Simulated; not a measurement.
TaP₂ (Cmc2_1), relaxed with PBE (plane waves, PAW): a = 3.325 Å, b = 11.502 Å, c = 5.062 Å, α = 90.00°, β = 90.00°, γ = 90.00°.

| Property | Result |
|---|---|
| ΔH_f (eV/atom) | -0.62 |

Q: The same phase is relaxed and computed with r²SCAN in the same code. What are the cell and these values now?

A: a = 3.336 Å, b = 11.450 Å, c = 5.046 Å, α = β = γ = 90.00°.

- ΔH_f (eV/atom) = -0.66

Typed or built starts, not in the databases checked: TaP2, Cmc2_1 (Ta on 4a, P on 4a, P on 4a). All cells were relaxed under the symmetry of their starts (and spin orders); stability against distortions was not tested throughout. Named crystals with no word on spin ran without spin polarisation. Spin–orbit coupling is left out wherever it is not named.

Potentials: the earlier of the program's two PAW sets. The files were generated under PBE; for other functionals the program regenerates the frozen cores, and for LDA and PBEsol the local potential too.

The program is a plane-wave DFT code.

Formation energies count from the lowest solids of the elements computed at the same level, not from gases.
